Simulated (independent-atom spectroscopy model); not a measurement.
# ScRe₂: microprobe k-ratios

Material: ScRe₂, density 13.409 g/cm³ (from a cell in the Crystallography Open Database). Simulated microprobe data: single-scattering Monte Carlo (8000 tracks, Dirac elastic cross sections, Joy-Luo stopping), k-ratios against notional pure-element standards, absorption on the way out, no fluorescence or Coster-Kronig feeding. H to Be give no line.

Beam 15 keV at normal incidence, take-off angle 40°.

```csv
line,mass share (%),k-ratio,k / mass fraction,escaping fraction,mean depth (nm)
Sc Kα,10.8,0.114,1.06,0.82,120
Re Mα,89.2,0.870,0.98,0.73,140
```

Run: 0.63 s of CPU time on 1 thread of Intel(R) Xeon(R) Processor @ 2.60GHz (shared host), peak memory 0.87 GiB. The time includes the standards where they had not yet been cached.
